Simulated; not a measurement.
SiGe3:
```yaml
crystal:
  lattice:
    - [3.96655, 0.00000, 0.00000]
    - [0.00000, 3.96655, 0.00000]
    - [0.00000, 0.00000, 5.59420]
  atoms:
    - { symbol: Si, position: [0.00000, 0.00000, 0.00000] }
    - { symbol: Ge, position: [0.50000, 0.00000, 0.24409] }
    - { symbol: Ge, position: [0.50000, 0.50000, 0.50000] }
    - { symbol: Ge, position: [0.00000, 0.50000, 0.75591] }
```

Tensor components refer to the Cartesian frame of this cell.

Task: Give the high-frequency dielectric tensor and the Born effective charge tensors of the independent atoms from DFPT, PBEsol in a plane-wave PAW code.

Result: 
ε∞:
```
17.7  0.00  0.00
0.00  17.7  0.00
0.00  0.00  17.5
```
Z* of atom 1 (Si), rows: field, columns: displacement, in e:
```
 0.05   0.00   0.00
 0.00   0.05   0.00
 0.00   0.00  -0.12
```
Z* of atom 2 (Ge), rows: field, columns: displacement, in e:
```
-0.20   0.00   0.00
 0.00   0.04   0.00
 0.00   0.00  -0.08
```
Z* of atom 3 (Ge), rows: field, columns: displacement, in e:
```
0.12  0.00  0.00
0.00  0.12  0.00
0.00  0.00  0.27
```

Space group P-4m2. The start of the workflow was typed in or built on a structure type; neither database checked (COD, Materials Project) lists it. Whether it is the stable phase at ambient conditions was not checked. Symmetry was held in the PBEsol relaxation; of distortions, only those at the zone centre were tested. Spin–orbit coupling is left out wherever it is not named.

Potentials: the earlier of the program's two PAW sets. The files were generated under PBE; for other functionals the program regenerates the frozen cores, and for LDA and PBEsol the local potential too.
